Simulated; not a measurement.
Is this Hf₃SiO₈ stable against decomposition?

Level of theory: DFT PBE, scalar-relativistic, plane waves, PAW. Settings: cutoff 420 eV, Γ-centred meshes spaced at most about 0.3 Å⁻¹ (2π included), Gaussian smearing. No spin polarisation.

The zero of energy is the elements' standard structures at the same level (O₂ as a molecule); no fitted shifts are applied.

All energies are static (0 K, no zero-point motion). These runs have no spin–orbit coupling, which can matter for Hf.

The competitors are the elements and 10 reference phases of this chemical system (from databases or known types, among them Hf2Si, Hf3Si2, Hf5Si3, HfO2, HfSi, HfSi2, HfSiO4, Si3O), relaxed at the same level; some compounds that the Crystallography Open Database lists (SiO3) aren't among them, so the margin is a lower bound.

The candidate was reached from: Hf/Si ordered on a cell of SiO2.

```cif
data_structure
_symmetry_space_group_name_H-M 'P 1'
_symmetry_Int_Tables_number 1
_cell_length_a 5.5317
_cell_length_b 5.5317
_cell_length_c 6.5384
_cell_angle_alpha 90.000
_cell_angle_beta 90.000
_cell_angle_gamma 90.000
_cell_volume 200.07
loop_
_atom_site_label
_atom_site_type_symbol
_atom_site_fract_x
_atom_site_fract_y
_atom_site_fract_z
_atom_site_occupancy
Hf1 Hf 0.50000 0.50000 0.50000 1
Hf2 Hf 0.50000 0.00000 0.87308 1
Hf3 Hf 0.00000 0.50000 0.12692 1
Si1 Si 0.00000 0.00000 0.00000 1
O1 O 0.82880 0.78480 0.90035 1
O2 O 0.23860 0.38765 0.32176 1
O3 O 0.38765 0.76140 0.67824 1
O4 O 0.78480 0.17120 0.09965 1
O5 O 0.61235 0.23860 0.67824 1
O6 O 0.21520 0.82880 0.09965 1
O7 O 0.17120 0.21520 0.90035 1
O8 O 0.76140 0.61235 0.32176 1
```

Question: Where does it stand against these competitors?

Answer: Not stable. Its formation energy is -3.017 eV/atom. The lowest competing mixture at this composition is this:

```json
{"phase": "HfO2", "space group": "P2_1/c (No. 14)", "source": "COD", "share of atoms": "0.5000", "ΔE_f (eV/atom)": "-3.461"}
{"phase": "HfSiO4", "space group": "I4_1/amd (No. 141)", "source": "COD", "share of atoms": "0.5000", "ΔE_f (eV/atom)": "-3.138"}
```

The mixture lies at -3.300 eV/atom, and the candidate lies at least 0.28 eV/atom above it. The candidate matches no cell in the subsets of the Crystallography Open Database and the Materials Project at hand. The margin is far too high for a likely synthesis.
